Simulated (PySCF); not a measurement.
**Data sheet of C3H5NO2 (SMILES C1=NCOCO1)**

**Molecular properties.** Dipole moment: 1.44 D (M06-2X/def2-TZVP, PySCF) [1]. Dipole moment: 1.40 D (PBE/def2-TZVP, PySCF) [1]. Highest occupied level: -9.01 eV (M06-2X/def2-TZVP, PySCF) [1]. Highest occupied level: -6.11 eV (PBE/def2-TZVP, PySCF) [1]. Mean static polarisability: 46.5 bohr³ (M06-2X/def2-TZVP, PySCF) [1]. Mean static polarisability: 48.8 bohr³ (PBE/def2-TZVP, PySCF) [1]. Orbital gap: 10.07 eV (M06-2X/def2-TZVP, PySCF) [1]. Orbital gap: 5.17 eV (PBE/def2-TZVP, PySCF) [1].

[1] gas phase, geometry ωB97X-D3(BJ)/def2-SVP.

Each value carries the errors of the level beside it; levels differ from row to row.
